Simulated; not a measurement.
# GaNi₃C, first-principles data

GaNi$_{3}$C (anti-perovskite, space group No. 221), a = b = c = 3.745 Å, α = β = γ = 90.00°.

Space group Pm-3m (No. 221), anti-perovskite; conventional cell a = 3.7453 Å, b = 3.7453 Å, c = 3.7453 Å, α = 90.00°, β = 90.00°, γ = 90.00°.

Method: r²SCAN (plane waves, PAW). Geometry: relaxed at this level of theory. Other levels are named where they apply.

### Cell and energy

```
Quantity                                                       Result
-----------------------------------------------------  --------------
Volume per atom                                              10.51 Å³
Density                                                    8.15 g/cm³
Formation energy from the elements (no fitted shifts)  -0.065 eV/atom
```

### Electronic structure

```
Item                                                                         Value
------------------------------------  --------------------------------------------
Electronic character                                             metallic (no gap)
Density of states at the Fermi level  0.43 states/eV per atom (mean over ±0.08 eV)
Gap with spin–orbit coupling                                       none (metallic)
```

### Magnetism

```
Item                                              Result
--------------  ----------------------------------------
Magnetic order  non-magnetic (starting moments vanished)
```

### Mechanics

```
Property                              Value
----------------------------------  -------
Bulk modulus (Birch–Murnaghan fit)  215 GPa
Pressure derivative B′                  4.6
```

The cell is a constructed one: a structure type filled with these elements; the Crystallography Open Database copy checked does not list it. Its standing as an ambient phase is unchecked. The r²SCAN relaxation kept the symmetry of its start; its stability against distortions is not shown here. The workflow began spin-polarised and lost its moments. The references are the lowest solids computed at this level, not always the standard phases. Spin–orbit coupling is left out wherever it is not named.

Potentials: the later of the program's two PAW sets.
